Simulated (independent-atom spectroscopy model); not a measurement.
Model calculation of the specular X-ray reflectivity by Parratt recursion with Névot-Croce roughness and Henke factors; no beam divergence or background; θ is the grazing angle of incidence, not 2θ. Photon energy 8047.8 eV (λ = 1.5406 Å).

Q: A film of BaTiO₃ lies on Si (density 2.33 g/cm³, roughness 0.31 nm). What thickness, density and surface roughness give this curve?

(θ (°), log₁₀ R): (0.070, -0.02), (0.090, -0.03), (0.110, -0.03), (0.130, -0.04), (0.150, -0.05), (0.170, -0.06), (0.190, -0.07), (0.210, -0.08), (0.230, -0.09), (0.250, -0.11), (0.270, -0.13), (0.290, -0.17), (0.310, -0.24), (0.330, -0.42), (0.350, -0.65), (0.370, -0.92), (0.390, -1.06), (0.410, -1.13), (0.430, -1.49), (0.450, -1.45), (0.470, -1.44), (0.490, -1.79), (0.510, -1.91), (0.530, -1.71), (0.550, -1.84), (0.570, -2.26), (0.590, -2.17), (0.610, -1.98), (0.630, -2.14), (0.650, -2.59), (0.670, -2.45), (0.690, -2.23), (0.710, -2.35), (0.730, -2.81), (0.750, -2.78), (0.770, -2.47), (0.790, -2.51), (0.810, -2.91), (0.830, -3.14), (0.850, -2.75)

A: The curve was made with thickness 46.8 nm, density 5.88 g/cm³ and roughness 0.41 nm. In a fit the fringe spacing fixes the thickness, the fringe contrast, and the critical angle where the film's is the higher one, the density, and the decay at high angle the roughness. Three successive clear minima on this grid, from 0.65° to 0.83°, give λ/(2Δsin θ) ≈ 49 nm without a refraction correction.
